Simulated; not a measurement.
## LaScF: competing structures

Level of theory: DFT PBE, scalar-relativistic, plane waves, PAW. All cells share a 420 eV cutoff and Γ-centred k meshes spaced at most about 0.3 Å⁻¹ (about 0.25 or finer for metals, 2π included). No spin polarisation.

Energies over the elements count from the elements' standard structures at the same level (F₂ as a molecule), with no fitted energy shifts.

Temperature and zero-point effects are left out. Only the structures computed here compete, so a lower one can exist. For metals, differences of a few meV/atom aren't resolved. In P4/mmm at 21.3 Å³/atom, P4/mmm at 21.1 Å³/atom, P-6m2, P4/mmm at 23.5 Å³/atom an odd number of electrons in the primitive cell allows no gap without spin; a larger cell or a magnetic state could open one. A magnetic state wasn't ruled out in cells without spin, among them P4/mmm at 21.3 Å³/atom, P4/mmm at 21.1 Å³/atom, P-6m2, P4/mmm at 23.5 Å³/atom.

Invented guesses were relaxed alike, and ends that match in structure were merged. ΔE counts from the first row. Coordination counts F atoms around La and Sc (those within 1.25 times the shortest such distance or 1.15 times the sum of covalent radii, 1.27 where that leaves under three; the shortest distance is added where it exceeds 1.18 times the sum of covalent radii). The ends were matched against large subsets of the Crystallography Open Database and the Materials Project, so a missing match doesn't prove that a structure is unreported.

| # | reached from | type and space group | atoms | Å³/atom | coordination | ΔE (meV/atom) | gap on mesh (eV) | in databases |
| --- | --- | --- | --- | --- | --- | --- | --- | --- |
| 1 | MnAlGe type (P4/nmm), changed on relaxing | P4/mmm (No. 123) | 3 | 21.3 | La 4, Sc 2 | 0 | 0.00 | no match |
| 2 | random cell | P4/mmm (No. 123) | 3 | 21.1 | La 2, Sc 4 | 132 | 0.00 | no match |
| 3 | GdCuSi type (P-6m2) | P-6m2 (No. 187) | 3 | 25.0 | La 6 from 3.9 Å, Sc 3 | 235 | 0.00 | no match |
| 4 | KTeAu type (P6_3/mmc) | P6_3/mmc (No. 194) | 6 | 25.2 | La 6 from 3.9 Å, Sc 3 | 244 | 0.00 | no match |
| 5 | random cell | P4/mmm (No. 123) | 3 | 23.5 | La 8 from 4.2 Å, Sc 4 | 488 | 0.00 | no match |

The lowest: Space group P4/mmm (No. 123), tetragonal, a = 3.772 Å, c = 4.496 Å. La has 4 F at 2.67 Å, 8 Sc at 3.49 Å, 4 La at 3.77 Å and 2 La at 4.50 Å; around Sc lie 2 F at 2.25 Å, 8 La at 3.49 Å and 4 Sc at 3.77 Å; F has 2 Sc at 2.25 Å and 4 La at 2.67 Å. Its energy over the elements is −1.57 eV/atom. It lies below the elements, which doesn't yet make it stable against other compounds or structures. An observed structure of this formula, if there is one, may be missing.

```
La Sc F
1.0
     3.77199    0.00000    0.00000
     0.00000    3.77199    0.00000
     0.00000    0.00000    4.49585
La Sc F
1 1 1
Direct
  0.00000 0.00000 0.00000
  0.50000 0.50000 0.50000
  0.50000 0.50000 0.00000
```

The second: Space group P4/mmm (No. 123), tetragonal, a = 3.373 Å, c = 5.566 Å. La is surrounded by 2 F at 2.78 Å, 4 La at 3.37 Å and 8 Sc at 3.67 Å; around Sc lie 4 F at 2.38 Å, 4 Sc at 3.37 Å and 8 La at 3.67 Å; around F lie 4 Sc at 2.38 Å and 2 La at 2.78 Å. Counting F atoms around La and Sc, the first has La 4, Sc 2 and the second has La 2, Sc 4. Cells relaxed within their symmetry can be saddle points.

```yaml
crystal:
  lattice:
    - [3.37268, 0.00000, 0.00000]
    - [0.00000, 3.37268, 0.00000]
    - [0.00000, 0.00000, 5.56628]
  atoms:
    - { symbol: La, position: [0.00000, 0.00000, 0.50000] }
    - { symbol: Sc, position: [0.50000, 0.50000, 0.00000] }
    - { symbol: F, position: [0.00000, 0.00000, 0.00000] }
```

Some structure types and database cells were kept out of the candidates from the start, so a known form may be missing.
